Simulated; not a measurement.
Total density of states per atom from the unnamed program at the LDA level (PAW), in 0.25 eV bins, energy from the valence-band maximum:

(E (eV), states/eV/atom): (-7.87, 0.00); (-7.62, 0.00); (-7.37, 0.00); (-7.12, 0.00); (-6.87, 0.00); (-6.62, 0.00); (-6.37, 0.00); (-6.12, 0.00); (-5.87, 0.00); (-5.62, 0.00); (-5.37, 0.00); (-5.12, 0.08); (-4.87, 0.86); (-4.62, 0.39); (-4.37, 0.51); (-4.12, 0.59); (-3.87, 0.63); (-3.62, 0.67); (-3.37, 0.61); (-3.12, 1.26); (-2.87, 1.18); (-2.62, 1.02); (-2.37, 0.66); (-2.12, 0.92); (-1.87, 0.88); (-1.62, 0.88); (-1.37, 1.06); (-1.12, 0.94); (-0.87, 1.18); (-0.62, 0.99); (-0.37, 0.50); (-0.12, 0.17); (0.13, 0.00); (0.38, 0.00); (0.63, 0.00); (0.88, 0.00); (1.13, 0.00); (1.38, 0.00); (1.63, 0.00); (1.88, 0.00); (2.13, 0.00); (2.38, 0.00); (2.63, 0.00); (2.88, 0.26); (3.13, 0.80); (3.38, 0.54); (3.63, 0.94); (3.88, 0.13); (4.13, 0.18); (4.38, 1.01); (4.63, 0.81); (4.88, 1.05); (5.13, 0.96); (5.38, 0.35); (5.63, 0.49); (5.88, 0.54); (6.13, 0.63); (6.38, 0.55); (6.63, 0.16); (6.88, 0.17); (7.13, 0.38); (7.38, 0.48)

**Question.** Pick the material that matches.
A. TiHg, L1₀ or tetragonal B2
B. VBiO4, C2 (V on 2a, Bi on 2b, O on 4c, O on 4c)
C. Zr, bcc (W type)
D. LaTiO3, cubic perovskite

**Answer.** B, VBiO4, C2 (V on 2a, Bi on 2b, O on 4c, O on 4c). Top 1 eV of the valence band: O 2p 90 %. Bottom 1 eV of the conduction band: V 3d 64 %, O 2p 22 %, Bi 6p 10 %. Projections are on Löwdin-orthogonalised atomic valence shells; empty p or d shells of many metals are not among them.

The first step of the workflow began from a Materials Project structure, measured or hypothetical; the Crystallography Open Database copy checked does not list it. It is not the phase usual at ambient conditions (space group No. 88). Symmetry was held in the LDA relaxation; of distortions, only those at the zone centre were tested. No spin polarisation was allowed. No Hubbard U is applied. Spin–orbit coupling is left out wherever it is not named.

Potentials: the later of the program's two PAW sets.
